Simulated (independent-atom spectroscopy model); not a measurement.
Simulated ion backscattering from a thin film (Rutherford cross sections with L'Ecuyer screening, mean atomic weights, no energy loss or resonances); ideal resolution, and atoms about as light as the ion give no peak. Conditions: 2 MeV ⁴He ions, scattering angle 150°.

**Question.** Every element of the compound shows at least one peak. Which elements are present, and in what ratio?

```
energy (keV)  relative intensity
        1363                51.5
        1655               100.0
```

In this model the signal per atom, relative to the largest, is 0.309 for the peak at 1363, 1.00 for the peak at 1655.

**Answer.** K₅Se₃. Assignments: 1363 K, 1655 Se. Intensity over signal per atom gives K 51.5/0.309 ≈ 170, Se 100.0/1.00 ≈ 100, in the ratio 5 : 3.
